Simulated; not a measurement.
## AcSb (space group P4/mmm, from a cell of NdSb)

Computed with an electronic-structure code (plane waves, PAW, 600 eV cutoff): PBEsol, scalar-relativistic, no spin polarisation, 8×8×8 k-mesh, Gaussian smearing of 0.05 eV. The datasets are the program's generated set soft_2.

```cif
data_structure
_symmetry_space_group_name_H-M 'P4/mmm'
_symmetry_Int_Tables_number 123
_cell_length_a 4.1796
_cell_length_b 4.1796
_cell_length_c 3.7074
_cell_angle_alpha 90.000
_cell_angle_beta 90.000
_cell_angle_gamma 90.000
_cell_volume 64.77
loop_
_atom_site_label
_atom_site_type_symbol
_atom_site_symmetry_multiplicity
_atom_site_Wyckoff_symbol
_atom_site_fract_x
_atom_site_fract_y
_atom_site_fract_z
_atom_site_occupancy
Ac1 Ac 1 a 0.00000 0.00000 0.00000 1
Sb1 Sb 1 d 0.50000 0.50000 0.50000 1
```

The cell came from substitution into a structure type; whether the compound takes it is for experiment to say.

The cell above was scaled in volume, and shape and atoms were relaxed at each volume within its symmetry. Energies are counted from the cell above.

```tsv
V (Å³/atom)	ΔE (meV/atom)	P from the stress (GPa)
31.087	9.56	2.46
31.735	2.37	1.18
32.383	0.00	0.00
33.030	2.05	-1.05
33.678	8.09	-1.96
```

**Question.** Do the energies and the pressures agree? Compare −ΔE/ΔV between neighbouring points (1 meV/Å³ = 0.1602 GPa) with the mean of their pressures.

**Answer.** 
| interval (Å³/atom) | −ΔE/ΔV (GPa) | mean P (GPa) |
| --- | --- | --- |
| 31.09 to 31.73 | 1.8 | 1.8 |
| 31.73 to 32.38 | 0.6 | 0.6 |
| 32.38 to 33.03 | -0.5 | -0.5 |
| 33.03 to 33.68 | -1.5 | -1.5 |
They differ by 0.04 GPa at most.

**Question.** What do the two routes give for V0, B0 and B0′?

**Answer.** A third-order Birch–Murnaghan fit of the energies: V0 = 32.40 Å³/atom, B0 = 54 GPa, B0′ = 3.7. A polynomial of P in ln V, with B = −dP/d ln V at P = 0: V0 = 32.38 Å³/atom, B0 = 56 GPa, B0′ = 4.6. B0′ isn't converged to its last digit.

B0·V0 = 54.3 GPa × 32.40 Å³ = 10.98 eV/atom sets the scale: near the minimum ΔE ≈ ½ B0 V0 x², with x = V/V0 − 1, and a pressure of 0.5 GPa squeezes the volume by about 1 %. At the ends of the curve: x = −4.0 % predicts 9.0 meV/atom and the run gives 9.6; x = +4.0 % predicts 8.6 meV/atom and the run gives 8.1. The lopsidedness is anharmonic: atoms resist being pushed together more than being pulled apart.

For elements this heavy, spin–orbit coupling would shift levels and gaps; it isn't included here. The run is a metal.

Wall-clock times with 2 atoms in the input, where recorded: PBEsol single point, 12 s; PBEsol fixed-volume relaxation (4 runs), 8.2 to 16 s each. They ran on 4 threads (processor not recorded). The times give a sense of scale, and aren't a controlled comparison. The program was a development build.
